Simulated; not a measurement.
A starting guess for Eu:

```
CELL_PARAMETERS angstrom
     -2.30500     2.30500     2.30500
      2.30500    -2.30500     2.30500
      2.30500     2.30500    -2.30500
ATOMIC_POSITIONS crystal
  Eu 0.00000 0.00000 0.00000
```
Starting moments (μB, in the order of the atoms Eu): 7.0.

Q: What pressure does PBE (plane waves, PAW) find here?

A: -1.6 GPa.

Q: Cell and atoms are relaxed under the start's symmetry. What changes?

A: The volume shrinks by 14.0 % and the energy changes by -38 meV/atom; space group Im-3m. Structure at the end of this first relaxation, on a coarse k-mesh:
```
CELL_PARAMETERS angstrom
     -2.19181     2.19181     2.19181
      2.19181    -2.19181     2.19181
      2.19181     2.19181    -2.19181
ATOMIC_POSITIONS crystal
  Eu 0.00000 0.00000 0.00000
```

The PBE relaxation kept the symmetry of its start. The runs shown start from the moments given; the last run of the workflow is ferromagnetic, chosen from 3 collinear starts compared on coarse meshes (ties went to the first, and starts can fall back to one state), not a proven ground state. Textbook magnetic order: helical. The 4f shell is in the valence, and the state reached may lie above the lowest one. No Hubbard U is applied. Scalar-relativistic: spin–orbit coupling is off unless named, which matters more the heavier the elements.

Potentials: the later of the program's two PAW sets.
